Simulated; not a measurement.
An O vacancy in α-quartz SiO2, 71 atoms, charge +2

A calculation with the program (PAW, plane waves); the settings stand in the input.

The input as it was run:

```yaml
crystal:
  lattice:
    - [9.901639, 0.000000, 0.000000]
    - [-4.950819, 8.575071, 0.000000]
    - [0.000000, 0.000000, 10.885880]
  atoms:
    - { symbol: Si, position: [0.246095, 0.010680, 0.161793] }
    - { symbol: Si, position: [0.233663, 0.986703, 0.673285] }
    - { symbol: Si, position: [0.242309, 0.514335, 0.164720] }
    - { symbol: Si, position: [0.213027, 0.498614, 0.683715] }
    - { symbol: Si, position: [0.729974, 0.003475, 0.172794] }
    - { symbol: Si, position: [0.731974, 0.991410, 0.667775] }
    - { symbol: Si, position: [0.756345, 0.520285, 0.159400] }
    - { symbol: Si, position: [0.731067, 0.490570, 0.660965] }
    - { symbol: Si, position: [0.009070, 0.244014, 0.327912] }
    - { symbol: Si, position: [0.987984, 0.221384, 0.845967] }
    - { symbol: Si, position: [0.015145, 0.748475, 0.335737] }
    - { symbol: Si, position: [0.986852, 0.728622, 0.834156] }
    - { symbol: Si, position: [0.581391, 0.196066, 0.251950] }
    - { symbol: Si, position: [0.494498, 0.235368, 0.833769] }
    - { symbol: Si, position: [0.503445, 0.737335, 0.339663] }
    - { symbol: Si, position: [0.490459, 0.735506, 0.834225] }
    - { symbol: Si, position: [0.267564, 0.274389, 0.001535] }
    - { symbol: Si, position: [0.197995, 0.244202, 0.523591] }
    - { symbol: Si, position: [0.254782, 0.766963, 0.995595] }
    - { symbol: Si, position: [0.264448, 0.759049, 0.506446] }
    - { symbol: Si, position: [0.761623, 0.276052, 0.003136] }
    - { symbol: Si, position: [0.775492, 0.258822, 0.499789] }
    - { symbol: Si, position: [0.755358, 0.769786, 0.998316] }
    - { symbol: Si, position: [0.768824, 0.761407, 0.499526] }
    - { symbol: O, position: [0.226634, 0.155980, 0.117230] }
    - { symbol: O, position: [0.204953, 0.120526, 0.606037] }
    - { symbol: O, position: [0.211206, 0.648611, 0.111260] }
    - { symbol: O, position: [0.187258, 0.626776, 0.613779] }
    - { symbol: O, position: [0.687072, 0.153491, 0.135661] }
    - { symbol: O, position: [0.707754, 0.126572, 0.605019] }
    - { symbol: O, position: [0.708375, 0.643962, 0.109692] }
    - { symbol: O, position: [0.698486, 0.619720, 0.598189] }
    - { symbol: O, position: [0.400548, 0.068907, 0.249767] }
    - { symbol: O, position: [0.358999, 0.069019, 0.781766] }
    - { symbol: O, position: [0.377769, 0.581777, 0.268561] }
    - { symbol: O, position: [0.353570, 0.570381, 0.780697] }
    - { symbol: O, position: [0.877087, 0.086038, 0.263777] }
    - { symbol: O, position: [0.860521, 0.064196, 0.777646] }
    - { symbol: O, position: [0.886639, 0.592653, 0.265124] }
    - { symbol: O, position: [0.854954, 0.566781, 0.772735] }
    - { symbol: O, position: [0.427271, 0.306363, 0.934919] }
    - { symbol: O, position: [0.425988, 0.775921, 0.455708] }
    - { symbol: O, position: [0.419052, 0.802234, 0.935716] }
    - { symbol: O, position: [0.945201, 0.287291, 0.451332] }
    - { symbol: O, position: [0.907408, 0.259278, 0.962264] }
    - { symbol: O, position: [0.934995, 0.794708, 0.445331] }
    - { symbol: O, position: [0.916119, 0.796987, 0.936716] }
    - { symbol: O, position: [0.143322, 0.206565, 0.385356] }
    - { symbol: O, position: [0.127596, 0.199539, 0.900132] }
    - { symbol: O, position: [0.143694, 0.710969, 0.392914] }
    - { symbol: O, position: [0.115830, 0.693101, 0.894432] }
    - { symbol: O, position: [0.661909, 0.196505, 0.378992] }
    - { symbol: O, position: [0.624433, 0.206423, 0.903559] }
    - { symbol: O, position: [0.645255, 0.714373, 0.386955] }
    - { symbol: O, position: [0.619899, 0.703069, 0.895911] }
    - { symbol: O, position: [0.081545, 0.382364, 0.229839] }
    - { symbol: O, position: [0.053996, 0.363215, 0.745605] }
    - { symbol: O, position: [0.094197, 0.892850, 0.239828] }
    - { symbol: O, position: [0.066680, 0.858555, 0.725872] }
    - { symbol: O, position: [0.604753, 0.363127, 0.213399] }
    - { symbol: O, position: [0.569153, 0.352058, 0.717875] }
    - { symbol: O, position: [0.572326, 0.884697, 0.242858] }
    - { symbol: O, position: [0.566423, 0.859647, 0.722647] }
    - { symbol: O, position: [0.289697, 0.437556, 0.053437] }
    - { symbol: O, position: [0.263266, 0.413355, 0.574399] }
    - { symbol: O, position: [0.274569, 0.930853, 0.042793] }
    - { symbol: O, position: [0.300398, 0.923741, 0.566445] }
    - { symbol: O, position: [0.816049, 0.450317, 0.048523] }
    - { symbol: O, position: [0.792387, 0.418065, 0.553928] }
    - { symbol: O, position: [0.770421, 0.931484, 0.055656] }
    - { symbol: O, position: [0.798990, 0.922000, 0.564290] }
  symmetry: { detect: false }
kpoints:
  mp_grid: { grid: [1, 1, 1], shift: [0.25, 0.25, 0.25] }
hamiltonian:
  xc: pbesol
total_charge: 2
scf:
  occupations: { method: fermi_dirac, width: 0.01 }
neb:
  images: 5
  f_tol: 0.06
  max_iterations: 90
  relax_end_points: true
  final_atoms:
    - { symbol: Si, position: [0.246095, 0.010680, 0.161793] }
    - { symbol: Si, position: [0.233663, 0.986703, 0.673285] }
    - { symbol: Si, position: [0.242309, 0.514335, 0.164720] }
    - { symbol: Si, position: [0.213027, 0.498614, 0.683715] }
    - { symbol: Si, position: [0.729974, 0.003475, 0.172794] }
    - { symbol: Si, position: [0.731974, 0.991410, 0.667775] }
    - { symbol: Si, position: [0.756345, 0.520285, 0.159400] }
    - { symbol: Si, position: [0.731067, 0.490570, 0.660965] }
    - { symbol: Si, position: [0.009070, 0.244014, 0.327912] }
    - { symbol: Si, position: [0.987984, 0.221384, 0.845967] }
    - { symbol: Si, position: [0.015145, 0.748475, 0.335737] }
    - { symbol: Si, position: [0.986852, 0.728622, 0.834156] }
    - { symbol: Si, position: [0.581391, 0.196066, 0.251950] }
    - { symbol: Si, position: [0.494498, 0.235368, 0.833769] }
    - { symbol: Si, position: [0.503445, 0.737335, 0.339663] }
    - { symbol: Si, position: [0.490459, 0.735506, 0.834225] }
    - { symbol: Si, position: [0.267564, 0.274389, 0.001535] }
    - { symbol: Si, position: [0.197995, 0.244202, 0.523591] }
    - { symbol: Si, position: [0.254782, 0.766963, 0.995595] }
    - { symbol: Si, position: [0.264448, 0.759049, 0.506446] }
    - { symbol: Si, position: [0.761623, 0.276052, 0.003136] }
    - { symbol: Si, position: [0.775492, 0.258822, 0.499789] }
    - { symbol: Si, position: [0.755358, 0.769786, 0.998316] }
    - { symbol: Si, position: [0.768824, 0.761407, 0.499526] }
    - { symbol: O, position: [0.226634, 0.155980, 0.117230] }
    - { symbol: O, position: [0.204953, 0.120526, 0.606037] }
    - { symbol: O, position: [0.211206, 0.648611, 0.111260] }
    - { symbol: O, position: [0.187258, 0.626776, 0.613779] }
    - { symbol: O, position: [0.687072, 0.153491, 0.135661] }
    - { symbol: O, position: [0.707754, 0.126572, 0.605019] }
    - { symbol: O, position: [0.708375, 0.643962, 0.109692] }
    - { symbol: O, position: [0.698486, 0.619720, 0.598189] }
    - { symbol: O, position: [0.400548, 0.068907, 0.249767] }
    - { symbol: O, position: [0.358999, 0.069019, 0.781766] }
    - { symbol: O, position: [0.377769, 0.581777, 0.268561] }
    - { symbol: O, position: [0.353570, 0.570381, 0.780697] }
    - { symbol: O, position: [0.877087, 0.086038, 0.263777] }
    - { symbol: O, position: [0.860521, 0.064196, 0.777646] }
    - { symbol: O, position: [0.886639, 0.592653, 0.265124] }
    - { symbol: O, position: [0.854954, 0.566781, 0.772735] }
    - { symbol: O, position: [0.427271, 0.306363, 0.934919] }
    - { symbol: O, position: [0.425988, 0.775921, 0.455708] }
    - { symbol: O, position: [0.419052, 0.802234, 0.935716] }
    - { symbol: O, position: [0.945201, 0.287291, 0.451332] }
    - { symbol: O, position: [0.907408, 0.259278, 0.962264] }
    - { symbol: O, position: [0.934995, 0.794708, 0.445331] }
    - { symbol: O, position: [0.916119, 0.796987, 0.936716] }
    - { symbol: O, position: [0.426880, 0.293670, 0.440390] }
    - { symbol: O, position: [0.127596, 0.199539, 0.900132] }
    - { symbol: O, position: [0.143694, 0.710969, 0.392914] }
    - { symbol: O, position: [0.115830, 0.693101, 0.894432] }
    - { symbol: O, position: [0.661909, 0.196505, 0.378992] }
    - { symbol: O, position: [0.624433, 0.206423, 0.903559] }
    - { symbol: O, position: [0.645255, 0.714373, 0.386955] }
    - { symbol: O, position: [0.619899, 0.703069, 0.895911] }
    - { symbol: O, position: [0.081545, 0.382364, 0.229839] }
    - { symbol: O, position: [0.053996, 0.363215, 0.745605] }
    - { symbol: O, position: [0.094197, 0.892850, 0.239828] }
    - { symbol: O, position: [0.066680, 0.858555, 0.725872] }
    - { symbol: O, position: [0.604753, 0.363127, 0.213399] }
    - { symbol: O, position: [0.569153, 0.352058, 0.717875] }
    - { symbol: O, position: [0.572326, 0.884697, 0.242858] }
    - { symbol: O, position: [0.566423, 0.859647, 0.722647] }
    - { symbol: O, position: [0.289697, 0.437556, 0.053437] }
    - { symbol: O, position: [0.263266, 0.413355, 0.574399] }
    - { symbol: O, position: [0.274569, 0.930853, 0.042793] }
    - { symbol: O, position: [0.300398, 0.923741, 0.566445] }
    - { symbol: O, position: [0.816049, 0.450317, 0.048523] }
    - { symbol: O, position: [0.792387, 0.418065, 0.553928] }
    - { symbol: O, position: [0.770421, 0.931484, 0.055656] }
    - { symbol: O, position: [0.798990, 0.922000, 0.564290] }
```

Launch command:

```sh
dft run in.yaml --threads 4 --pin off --max-ram 38950MiB --runs-dir r --events-out ev --progress --plain --backend cuda --devices 0, --max-vram 37GiB
```

The end of the output:

```
  atom  42  O      0.00223635     0.00064790    -0.00054866
  atom  43  O      0.00176142    -0.00041474    -0.00022267
  atom  44  O     -0.00251521    -0.00039600     0.00335277
  atom  45  O     -0.00154088     0.00154617     0.00124879
  atom  46  O     -0.00180651    -0.00128385     0.00012607
  atom  47  O     -0.00164570    -0.00109617     0.00071173
  atom  48  O     -0.00143321     0.00186216     0.00353576
  atom  49  O     -0.00030239     0.00156268    -0.00005824
  atom  50  O     -0.00164746    -0.00028181    -0.00095826
  atom  51  O      0.00003882     0.00129423     0.00164085
  atom  52  O     -0.00234979    -0.00047736    -0.00603139
  atom  53  O      0.00062236    -0.00072947     0.00035376
  atom  54  O     -0.00111753     0.00036390    -0.00176369
  atom  55  O      0.00056363    -0.00206908     0.00132737
  atom  56  O     -0.00228891    -0.00114781    -0.00066749
  atom  57  O      0.00046497     0.00298161    -0.00298860
  atom  58  O      0.00023251     0.00091232    -0.00062875
  atom  59  O     -0.00058394    -0.00332478     0.00220313
  atom  60  O     -0.00026039    -0.00019617     0.00211929
  atom  61  O     -0.00012893     0.00183820    -0.00064113
  atom  62  O      0.00120735     0.00250226    -0.00233616
  atom  63  O     -0.00093068     0.00090268    -0.00094343
  atom  64  O     -0.00055177    -0.00023166    -0.00084819
  atom  65  O      0.00037695    -0.00166638    -0.00273157
  atom  66  O     -0.00004840    -0.00050150    -0.00144688
  atom  67  O      0.00001422    -0.00105903     0.00000697
  atom  68  O      0.00050825    -0.00034564     0.00146917
  atom  69  O     -0.00005818     0.00149199     0.00011377
  atom  70  O      0.00006333     0.00067753     0.00272968
  atom  71  O     -0.00183553     0.00309400     0.00039819
  max |Σ_I F_I| component: 4.36e-5 eV/Å
End of that report.
Error: Image 6 of the NEB, an end point, was to be relaxed (`neb.relax_end_points`), and it is not shown to lie in another minimum than the other end point. Relax both end points, each by itself: where they come to one geometry there is no path between them; else run the band between what they come to
```

The PBEsol path search behind this (71 atoms in its input) lasted 74 s of wall time on one NVIDIA H100 GPU, with 4 threads of AMD EPYC 7R13. The host was shared, and the program was a development build.
